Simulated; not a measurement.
SiRu (CsCl type), relaxed with PBE (plane waves, PAW): a = b = c = 2.9358 Å, α = β = γ = 90.00°.

| Quantity | Result |
|---|---|
| ΔH_f (eV/atom) | -0.63 |
| B₀ by P(V) fit (GPa) | 252 |

Question: The same phase is relaxed and computed with PBEsol in the same code. What are the cell and these values now?

Answer: a = b = c = 2.9094 Å, α = β = γ = 90.00°.

ΔH_f (eV/atom): -0.72
B₀ by P(V) fit (GPa): 277

Standing as an ambient phase not checked: SiRu, CsCl type. All cells were relaxed under the symmetry of their starts (and spin orders); stability against distortions was not tested throughout. Rows with no word on spin ran without spin polarisation. Scalar-relativistic: spin–orbit coupling is off unless named, which matters more the heavier the elements.

Potentials: the later of the program's two PAW sets.

The program is a plane-wave DFT code.

Formation energies count from the lowest solids of the elements computed at the same level, not from gases.
